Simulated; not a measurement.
LiTaO$_{3}$ (LiNbO3 type, space group R3c)

```yaml
crystal:
  lattice:
    - [2.59590, 1.49875, 4.64067]
    - [-2.59590, 1.49875, 4.64067]
    - [0.00000, -2.99749, 4.64067]
  atoms:
    - { symbol: Li, position: [0.70567, 0.70567, 0.70567] }
    - { symbol: Li, position: [0.20567, 0.20567, 0.20567] }
    - { symbol: Ta, position: [0.98777, 0.98777, 0.98777] }
    - { symbol: Ta, position: [0.48777, 0.48777, 0.48777] }
    - { symbol: O, position: [0.62568, 0.86923, 0.26136] }
    - { symbol: O, position: [0.86923, 0.26136, 0.62568] }
    - { symbol: O, position: [0.26136, 0.62568, 0.86923] }
    - { symbol: O, position: [0.76136, 0.36923, 0.12568] }
    - { symbol: O, position: [0.36923, 0.12568, 0.76136] }
    - { symbol: O, position: [0.12568, 0.76136, 0.36923] }
```

A phonon eigenvector at Γ is frozen into this cell: atom i moves by Q times the vector below, so Q is the largest atomic displacement, in Å. The cell is held.

| atom | x | y | z |
|---|---|---|---|
| Li1 | 0.000 | 0.000 | -1.000 |
| Li2 | 0.000 | 0.000 | -1.000 |
| Ta3 | 0.000 | 0.000 | -0.216 |
| Ta4 | 0.000 | 0.000 | -0.216 |
| O5 | -0.048 | -0.264 | 0.960 |
| O6 | -0.204 | 0.174 | 0.960 |
| O7 | 0.253 | 0.090 | 0.960 |
| O8 | 0.204 | 0.174 | 0.960 |
| O9 | 0.048 | -0.264 | 0.960 |
| O10 | -0.253 | 0.090 | 0.960 |

These are PBE (plane waves to 420 eV, PAW, scalar-relativistic) values and carry that method's errors. k mesh 8×8×8 (Γ-centred), Fermi-Dirac smearing 0.05 eV. The energy includes the smearing's −TS. LiTaO3 is run without spin polarisation. LiTaO3 was relaxed with its symmetry unable to fall. Spin-orbit coupling is left out, though Ta is heavy. ΔE is measured from the undisplaced structure.

```csv
Q (Å),ΔE (meV/cell)
-0.1000,66.1
-0.0833,48.9
-0.0667,33.3
-0.0500,19.9
-0.0333,9.4
-0.0167,2.5
0.0000,0.0
0.0167,2.7
0.0333,11.2
0.0500,withheld
0.0667,49.1
0.0833,79.9
0.1000,119.5
```

Question: Fit a polynomial form (powers 2, 3, 4) to the given rows and predict ΔE at Q = 0.0500.

Answer: Least squares on the 12 given rows: ΔE = (9269)·Q² + (26720)·Q³ + (1197)·Q⁴, in meV/cell with Q in Å; root-mean-square residual 0.06 meV/cell. At 0.0500 the fit gives 26.5 meV/cell; the calculation gives 26.5 meV/cell, the same to the digits shown. The quadratic term alone would give 23.2 meV/cell.

(For displaced atoms, the force is minus the slope of the energy, and its curvature is a force constant, which sets phonon frequencies.)
